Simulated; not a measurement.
With DFT-PBE with PAW potentials, In$_{14}$O$_{24}$Sn$_{2}$ in the monoclinic phase (C2/c; Pearson symbol mS80) relaxes to a = 14.583 Å, b = 10.331 Å, c = 10.324 Å, β = 134.9°. In on 4b has 6 nearest neighbours from 2.22 Å (octahedral). Its formation energy from the elements is -1.52 eV/atom, with no fitted shifts.

Electronic character: metallic (no gap).

Bader charges are In +1.78 to +1.79, O -1.23, Sn +2.26 e.

The start of the workflow was typed in or built on a structure type; neither database checked (COD, Materials Project) lists it. Its standing as an ambient phase is unchecked. The cell was relaxed with PBE under the symmetry of its start; whether a distortion lowers the energy is not shown. A small band overlap can be real or an error of a semilocal functional. The references are the lowest solids computed at this level, not always the standard phases (solids in place of the gases). Spin–orbit coupling is left out wherever it is not named.

Potentials: the later of the program's two PAW sets.
